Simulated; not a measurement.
ZnCu2GeS4 in space group I-4 (No. 82; Pearson symbol tI16) under volume change, DFT-r²SCAN with PAW potentials, shape and atoms relaxed at each volume.

```csv
V (Å³/atom),E − E(relaxed) (meV/atom),P (GPa),gap on the k-mesh (eV)
16.861,46.6,9.80,1.45
17.417,19.5,5.95,1.30
17.972,4.6,2.72,1.15
18.528,0.0,0.01,1.02
19.084,4.1,-2.28,0.89
19.640,15.4,-4.19,0.77
20.196,32.8,-5.80,0.66
```

Question: What does a third-order Birch–Murnaghan fit give for V₀, B₀ and B′?

Answer: V₀ = 18.53 Å³/atom, B₀ = 82.8 GPa, B′ = 4.8.

Question: How does the gap respond to pressure near equilibrium?

Answer: dE_g/d ln V ≈ -4.4 eV, so dE_g/dP = −(dE_g/d ln V)/B₀ ≈ 53 meV/GPa (for the gap sampled on this mesh).

Symmetry was held in the r²SCAN relaxation. The run is not spin-polarised. Spin–orbit coupling is left out wherever it is not named.

Potentials: the later of the program's two PAW sets.
